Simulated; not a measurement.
Values for one crystal, relaxed and computed with HSE06 (plane waves, PAW); other levels are named.

```yaml
volume_per_atom: 17.82 Å³
band_gap: 0.69 eV (indirect)
Bulk modulus (Birch–Murnaghan fit): 160 GPa
conduction_band_minimum: at R
valence_band_maximum: off the standard path, at k = (0.000, 0.357, 0.378) in fractions of the reciprocal vectors
Pressure derivative B′: 5.0
smallest_direct_gap_on_the_standard_path: 1.50 eV
```

**Question.** Pick the material that matches.
A. VCu3S4, P-43m (V on 1a, Cu on 3d, S on 4e)
B. As2Pt, Pa-3 (Pt on 4a, As on 8c)
C. Cd3AsI3, Pm (Pearson symbol mP7)
D. Li2H6Pt, Fm-3m (Li on 8c, H on 24e, Pt on 4a)

**Answer.** B, As2Pt, Pa-3 (Pt on 4a, As on 8c)

The cell was relaxed with HSE06 under the symmetry of its start. The run is not spin-polarised. The hybrid was solved on a coarse mesh, the path and, where they were found, the r²SCAN edge points; its band edges are the extreme levels among these. Scalar-relativistic: spin–orbit coupling is off unless named, which matters more the heavier the elements.

Potentials: the later of the program's two PAW sets.
